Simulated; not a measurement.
AlGa3N4 in space group P3m1 (No. 156; Pearson symbol hP8) at seven volumes, the unnamed program at the PBEsol level (PAW), shape and atoms relaxed at each. One row is withheld.

| V (Å³/atom) | P (GPa) | gap on the k-mesh (eV) |
|---|---|---|
| 10.145 | ? | ? |
| 10.480 | 13.53 | 2.70 |
| 10.814 | 6.23 | 2.49 |
| 11.149 | 0.00 | 2.29 |
| 11.483 | -5.32 | 2.09 |
| 11.818 | -9.87 | 1.90 |
| 12.152 | -13.74 | 1.71 |

Task: Fit the shown pressures and predict the withheld one.

Result: Third-order Birch–Murnaghan: P = (3/2)B₀(x^(7/2) − x^(5/2))[1 + (3/4)(B′ − 4)(x − 1)] with x = (V₀/V)^(2/3). Least squares on the six rows gives V₀ = 11.149 Å³/atom, B₀ = 191.6 GPa, B′ = 4.27. At V = 10.145, x = 1.0649 and P = 22.13 GPa. The run itself gave 22.08 GPa.

Task: Do the same for the gap.

Result: A parabola in y = ln(V/V₀) gives E_g = 2.29 + (-6.7)y + (0)y² eV; at y = -0.0944 that is 2.92 eV. The run gave 2.92 eV.

The start of the workflow was typed in or built on a structure type; neither database checked (COD, Materials Project) lists it. Its standing as an ambient phase is unchecked. The PBEsol relaxation kept the symmetry of its start; whether a distortion lowers the energy is not shown. Scalar-relativistic: spin–orbit coupling is off unless named, which matters more the heavier the elements.

Potentials: the earlier of the program's two PAW sets. The files were generated under PBE; for other functionals the program regenerates the frozen cores, and for LDA and PBEsol the local potential too.
